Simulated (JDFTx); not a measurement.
An input for a modified build of JDFTx (Pb(0001), linear PCM (GLSSA13), water, 1 M NaCl; bohr, hartree) and the course of its log:

```
lattice \
  6.5603542036 3.2801771018 0.0000000000 \
  0.0000000000 5.6814333990 0.0000000000 \
  0.0000000000 0.0000000000 58.5815098634
coords-type Lattice
ion Pb 0.6666666668 0.6666666668 -0.2418302420 0
ion Pb 0.0000000002 0.0000000002 -0.1450981450 0
ion Pb 0.6666666668 0.6666666668 -0.0483660480 0
ion Pb 0.0000000002 0.0000000002 0.0483660480 0
ion Pb 0.6666666668 0.6666666668 0.1450981450 0
ion Pb 0.0000000002 0.0000000002 0.2418302420 0
ion-species pseudo/pb_pbe_v1.upf
elec-cutoff 20 100
elec-ex-corr gga-PBE
coulomb-interaction Slab 001
coulomb-truncation-embed 0 0 0
kpoint-folding 8 8 1
elec-smearing Fermi 0.01
elec-n-bands 55
electronic-scf nIterations 100 energyDiffThreshold 1e-08
fluid LinearPCM
pcm-variant GLSSA13
fluid-solvent H2O
fluid-cation Na+ 1
fluid-anion Cl- 1
fluid-minimize nIterations 400 knormThreshold 1e-11
wavefunction read vac.wfns
elec-initial-eigenvals vac.eigenvals
dump-name f0.$VAR
dump End State Ecomponents EigStats BandEigs Forces ElecDensity IonicPositions Fillings Kpoints Dtot FluidDebug BoundCharge FluidDensity
```

```
[one cycle in 5 is shown, and the last three; fluid-solver lines are left out]
	FillingsUpdate:  mu: -0.127611286  nElectrons: 84.000000
SCF: Cycle:  0   F: -365.873719476044243   dF: -1.441e-05   |Residual|: 6.020e-04   |deigs|: 2.331e-04
	FillingsUpdate:  mu: -0.127546110  nElectrons: 84.000000
SCF: Cycle:  5   F: -365.873721705614287   dF: -2.010e-07   |Residual|: 2.713e-05   |deigs|: 1.906e-05
	FillingsUpdate:  mu: -0.127584391  nElectrons: 84.000000
SCF: Cycle: 10   F: -365.873721758491911   dF: -7.083e-08   |Residual|: 1.400e-05   |deigs|: 4.473e-05
	FillingsUpdate:  mu: -0.127600387  nElectrons: 84.000000
SCF: Cycle: 15   F: -365.873721631334661   dF: -3.385e-08   |Residual|: 3.306e-05   |deigs|: 1.828e-05
	FillingsUpdate:  mu: -0.127550535  nElectrons: 84.000000
SCF: Cycle: 20   F: -365.873720790376069   dF: +9.858e-07   |Residual|: 7.333e-05   |deigs|: 7.616e-05
	FillingsUpdate:  mu: -0.127665546  nElectrons: 84.000000
SCF: Cycle: 25   F: -365.873720955151612   dF: +8.222e-07   |Residual|: 6.754e-05   |deigs|: 8.143e-05
	FillingsUpdate:  mu: -0.127645830  nElectrons: 84.000000
SCF: Cycle: 30   F: -365.873721738769234   dF: +2.921e-08   |Residual|: 2.383e-05   |deigs|: 4.747e-05
	FillingsUpdate:  mu: -0.127602302  nElectrons: 84.000000
SCF: Cycle: 35   F: -365.873721766461927   dF: -1.306e-07   |Residual|: 1.864e-05   |deigs|: 3.597e-05
	FillingsUpdate:  mu: -0.127592480  nElectrons: 84.000000
SCF: Cycle: 40   F: -365.873721727336715   dF: +8.081e-09   |Residual|: 2.293e-05   |deigs|: 3.422e-05
	FillingsUpdate:  mu: -0.127625136  nElectrons: 84.000000
SCF: Cycle: 45   F: -365.873721770704321   dF: +3.524e-08   |Residual|: 1.678e-05   |deigs|: 1.707e-05
	FillingsUpdate:  mu: -0.127616086  nElectrons: 84.000000
SCF: Cycle: 50   F: -365.873721809019173   dF: -4.323e-08   |Residual|: 1.041e-05   |deigs|: 1.719e-05
	FillingsUpdate:  mu: -0.127630046  nElectrons: 84.000000
SCF: Cycle: 55   F: -365.873721791305741   dF: -4.776e-08   |Residual|: 2.002e-05   |deigs|: 3.753e-05
	FillingsUpdate:  mu: -0.127635533  nElectrons: 84.000000
SCF: Cycle: 60   F: -365.873721751097946   dF: +3.302e-08   |Residual|: 1.854e-05   |deigs|: 3.824e-05
	FillingsUpdate:  mu: -0.127591201  nElectrons: 84.000000
SCF: Cycle: 65   F: -365.873721733008722   dF: -4.137e-08   |Residual|: 2.467e-05   |deigs|: 4.518e-05
	FillingsUpdate:  mu: -0.127597261  nElectrons: 84.000000
SCF: Cycle: 70   F: -365.873721784054169   dF: -6.269e-08   |Residual|: 1.870e-05   |deigs|: 3.861e-05
	FillingsUpdate:  mu: -0.127637388  nElectrons: 84.000000
SCF: Cycle: 75   F: -365.873721749074093   dF: +4.314e-08   |Residual|: 1.881e-05   |deigs|: 4.037e-05
	FillingsUpdate:  mu: -0.127638145  nElectrons: 84.000000
SCF: Cycle: 80   F: -365.873721515605155   dF: +3.000e-07   |Residual|: 4.030e-05   |deigs|: 3.151e-05
	FillingsUpdate:  mu: -0.127601375  nElectrons: 84.000000
SCF: Cycle: 85   F: -365.873721775566082   dF: -3.109e-08   |Residual|: 1.733e-05   |deigs|: 3.926e-05
	FillingsUpdate:  mu: -0.127640578  nElectrons: 84.000000
SCF: Cycle: 90   F: -365.873721743396288   dF: +5.368e-08   |Residual|: 2.297e-05   |deigs|: 4.364e-05
	FillingsUpdate:  mu: -0.127600215  nElectrons: 84.000000
SCF: Cycle: 95   F: -365.873721769923407   dF: -3.429e-08   |Residual|: 1.963e-05   |deigs|: 3.524e-05
	FillingsUpdate:  mu: -0.127598493  nElectrons: 84.000000
SCF: Cycle: 97   F: -365.873721794422920   dF: -6.578e-08   |Residual|: 1.526e-05   |deigs|: 4.214e-05
	FillingsUpdate:  mu: -0.127641392  nElectrons: 84.000000
SCF: Cycle: 98   F: -365.873721731391356   dF: +6.303e-08   |Residual|: 2.508e-05   |deigs|: 4.430e-05
	FillingsUpdate:  mu: -0.127596795  nElectrons: 84.000000
SCF: Cycle: 99   F: -365.873721806041999   dF: -7.465e-08   |Residual|: 1.276e-05   |deigs|: 4.599e-05
SCF: None of the convergence criteria satisfied after 100 iterations.
IonicMinimize: Iter:   0  F: -365.873721806041999  |grad|_K:  0.000e+00
IonicMinimize: Converged (|grad|_K<1.000000e-04).
```

This run gave no converged result. The loop ran out of cycles short of its threshold. It has stalled and not diverged: the last ten energies span 8e-08 Ha, so the total is near its end, but levels, forces and charges aren't shown converged.
